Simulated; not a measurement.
**Is this Zn5S2O3 stable against decomposition?**

These are results of DFT PBE, scalar-relativistic, plane waves, PAW, not measurements. All cells share a 420 eV cutoff and Γ-centred k meshes spaced at most about 0.3 Å⁻¹ (2π included). No spin polarisation.

Formation energies are uncorrected and refer to the elements' standard structures at the same level (O₂ as a molecule).

All energies are static (0 K, no zero-point motion). No dispersion correction is applied, so the spacing and binding between layers, chains or molecules are poorly described (Zn5S2O3 I4/mmm). The reference form of S is held partly by dispersion forces, which this level lacks.

The competitors are the elements and 13 reference phases of this chemical system (from databases or known types, among them S3O4, S8O, SO2, SO3, SO4, Zn3S2O9, Zn5O12, ZnO), relaxed at the same level; other known phases may be missing.

The candidate was reached from: S and O ordered on rock salt sites.

Space group I4/mmm (No. 139). a = 3.414 Å, b = 3.414 Å, c = 23.609 Å, α = 90.00°, β = 90.00°, γ = 90.00°
```
atom  site  symmetry       x       y       z
  Zn    4e       4mm  0.5000  0.5000  0.4173
  Zn    2b     4/mmm  0.5000  0.5000  0.0000
  Zn    4e       4mm  0.5000  0.5000  0.1679
   S    4e       4mm  0.0000  0.0000  0.1836
   O    2a     4/mmm  0.0000  0.0000  0.0000
   O    4e       4mm  0.5000  0.5000  0.0824
```

The lowest competing mixture at this composition:

```
phase       space group  source  share of atoms  ΔE_f (eV/atom)
  ZnO  P6_3mc (No. 186)     COD          0.6000          -1.424
  ZnS   F-43m (No. 216)     COD          0.4000          -0.822
```

Problem. What are the hull's energy here, the candidate's formation energy and its margin?

Solution. The hull lies at -1.183 eV/atom, the weighted sum of the last column. The candidate has -0.890 eV/atom, which is 0.29 eV/atom above it. The candidate matches no cell in the subsets of the Crystallography Open Database and the Materials Project at hand. The margin is far too high for a likely synthesis.
